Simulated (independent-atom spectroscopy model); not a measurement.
## YTiO₃: ion backscattering

Material: YTiO₃, density 5.212 g/cm³ (from a DFT-relaxed cell). Calculated for a thin film: kinematic factor at the mean atomic weight, Rutherford cross section in the laboratory frame with L'Ecuyer screening, area = atoms × cross section. Energy loss, isotope splitting and nuclear resonances are left out, resolution is ideal, and atoms about as light as the ion give no peak.

Conditions: 2 MeV ⁴He ions, scattering angle 160°.

| energy (keV) | assignment | relative intensity | kinematic factor | cross section (b/sr) |
| --- | --- | --- | --- | --- |
| 742 | O | 11.3 | 0.3708 | 0.0780 |
| 1445 | Ti | 31.6 | 0.7224 | 0.656 |
| 1679 | Y | 100.0 | 0.8396 | 2.07 |
